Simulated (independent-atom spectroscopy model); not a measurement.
## X-ray reflectivity of In / Pd / BaTiO₃ / InP

Model calculation of the specular X-ray reflectivity by Parratt recursion with Névot-Croce roughness and Henke factors; no beam divergence or background; θ is the grazing angle of incidence, not 2θ. Photon energy 8047.8 eV; layers from the top.

```tsv
layer	density (g/cm³)	thickness (nm)	roughness of its top (nm)
In	6.38	6.13	0.37
Pd	10.91	33.9	0.46
BaTiO₃	5.65	2.72	0.28
InP	4.81	substrate	0.49
```

| θ (°) | log₁₀ R |
| --- | --- |
| 0.07 | -0.02 |
| 0.09 | -0.02 |
| 0.11 | -0.03 |
| 0.13 | -0.03 |
| 0.15 | -0.04 |
| 0.17 | -0.05 |
| 0.19 | -0.05 |
| 0.21 | -0.06 |
| 0.23 | -0.07 |
| 0.25 | -0.08 |
| 0.27 | -0.09 |
| 0.29 | -0.10 |
| 0.31 | -0.12 |
| 0.33 | -0.14 |
| 0.35 | -0.16 |
| 0.37 | -0.20 |
| 0.39 | -0.25 |
| 0.41 | -0.34 |
| 0.43 | -0.51 |
| 0.45 | -0.91 |
| 0.47 | -1.46 |
| 0.49 | -1.99 |
| 0.51 | -3.03 |
| 0.53 | -3.18 |
| 0.55 | -2.03 |
| 0.57 | -1.82 |
| 0.59 | -2.11 |
| 0.61 | -2.28 |
| 0.63 | -1.83 |
| 0.65 | -1.71 |
| 0.67 | -1.90 |
| 0.69 | -2.21 |
| 0.71 | -2.03 |
| 0.73 | -1.83 |
| 0.75 | -1.88 |
| 0.77 | -2.15 |
| 0.79 | -2.39 |
| 0.81 | -2.22 |
| 0.83 | -2.08 |
| 0.85 | -2.16 |
| 0.87 | -2.46 |
| 0.89 | -2.81 |
| 0.91 | -2.64 |
| 0.93 | -2.47 |
| 0.95 | -2.54 |
| 0.97 | -2.89 |
| 0.99 | -3.60 |
| 1.01 | -3.39 |
| 1.03 | -3.05 |
| 1.05 | -3.09 |

The reflectivity stays below one half from 0.41° on. Away from its ends the grid shows 6 minima deeper than 0.02 in log₁₀ R, and log₁₀ R is -3.1 at 1.05°.
